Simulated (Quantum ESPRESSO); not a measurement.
pw.x input (Quantum ESPRESSO 7.5; PBEsol, PseudoDojo standard norm-conserving files, scalar-relativistic):

```
&CONTROL
  calculation = 'scf'
  pseudo_dir = './pseudo'
  outdir = './out'
  tprnfor = .true.
  tstress = .true.
/
&SYSTEM
  ibrav = 0
  nat = 12
  ntyp = 3
  ecutwfc = 84.0
  ecutrho = 336.0
  occupations = 'smearing'
  smearing = 'fd'
  degauss = 0.002
  nbnd = 22
/
&ELECTRONS
  conv_thr = 1.2e-09
/
ATOMIC_SPECIES
H 1.0080 H.upf
Li 6.9400 Li.upf
N 14.0070 N.upf
CELL_PARAMETERS angstrom
 -2.406110000000   2.406110000000   4.919950000000
  2.406110000000  -2.406110000000   4.919950000000
  2.406110000000   2.406110000000  -4.919950000000
ATOMIC_POSITIONS crystal
H   0.000000000000   0.000000000000   0.000000000000
H   0.750000000000   0.250000000000   0.500000000000
Li   0.199860000000   0.097400000000   0.481500000000
Li   0.847400000000   0.865900000000   0.397540000000
Li   0.615900000000   0.718360000000   0.518500000000
Li   0.468360000000   0.449860000000   0.602460000000
Li   0.550140000000   0.152600000000   0.018500000000
Li   0.902600000000   0.384100000000   0.102460000000
Li   0.134100000000   0.531640000000   0.981500000000
Li   0.281640000000   0.800140000000   0.897540000000
N   0.500000000000   0.500000000000   0.000000000000
N   0.250000000000   0.750000000000   0.500000000000
K_POINTS automatic
8 8 8 0 0 0
```

End of the output:

```

[...]
     the Fermi energy is     3.3865 ev
!    total energy              =    -158.48390957 Ry
     estimated scf accuracy    <          9.4E-10 Ry
     smearing contrib. (-TS)   =      -0.00000000 Ry
     internal energy E=F+TS    =    -158.48390957 Ry
     The total energy is F=E-TS. E is the sum of the following terms:
     one-electron contribution =     -83.02533699 Ry
     hartree contribution      =      41.14545530 Ry
     xc contribution           =     -40.01513389 Ry
     ewald contribution        =     -76.58889398 Ry
     convergence has been achieved in  11 iterations
     Forces acting on atoms (cartesian axes, Ry/au):
     atom    1 type  1   force =    -0.00000000    0.00000000   -0.00000000
     atom    2 type  1   force =     0.00000000    0.00000000    0.00000000
     atom    3 type  2   force =     0.00102955    0.00172762   -0.00005310
     atom    4 type  2   force =    -0.00172762    0.00102955   -0.00005310
     atom    5 type  2   force =    -0.00102955   -0.00172762   -0.00005310
     atom    6 type  2   force =     0.00172762   -0.00102955   -0.00005310
     atom    7 type  2   force =    -0.00102955   -0.00172762    0.00005310
     atom    8 type  2   force =     0.00172762   -0.00102955    0.00005310
     atom    9 type  2   force =     0.00102955    0.00172762    0.00005310
     atom   10 type  2   force =    -0.00172762    0.00102955    0.00005310
     atom   11 type  3   force =     0.00000000    0.00000000    0.00000000
     atom   12 type  3   force =     0.00000000    0.00000000    0.00000000
     Total force =     0.005690     Total SCF correction =     0.000038
     Computing stress (Cartesian axis) and pressure
          total   stress  (Ry/bohr**3)                   (kbar)     P=       -2.57
  -0.00001511   0.00000000  -0.00000000           -2.22        0.00       -0.00
  -0.00000000  -0.00001511  -0.00000000           -0.00       -2.22       -0.00
  -0.00000000  -0.00000000  -0.00002210           -0.00       -0.00       -3.25
```
In a gapped system the printed Fermi energy is only some level inside the gap.

Geometry of the Materials Project entry, not relaxed at this level.
